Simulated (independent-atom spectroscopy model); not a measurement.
Simulated microprobe data: single-scattering Monte Carlo (8000 tracks, Dirac elastic cross sections, Joy-Luo stopping), k-ratios against notional pure-element standards, absorption on the way out, no fluorescence or Coster-Kronig feeding. H to Be give no line.

**Question.** At 25 keV and take-off angle 40° a compound of density 3.046 g/cm³ gives the k-ratios Cs Lα 0.543, S Kα 0.278. It holds only these elements. What is its simplest formula?

**Answer.** The composition follows by iterating the matrix correction: Cs₂S₅, with mass fractions Cs 62.4 %, S 37.6 %. The matrix corrections, mass fraction over k-ratio, are Cs 1.15, S 1.35; the escaping fractions of the generated X-rays are Cs 0.80, S 0.55.

Run: 1.3 s of CPU time on 1 thread of Intel(R) Xeon(R) Processor @ 2.60GHz (shared host), peak memory 0.87 GiB. The time includes the standards where they had not yet been cached.
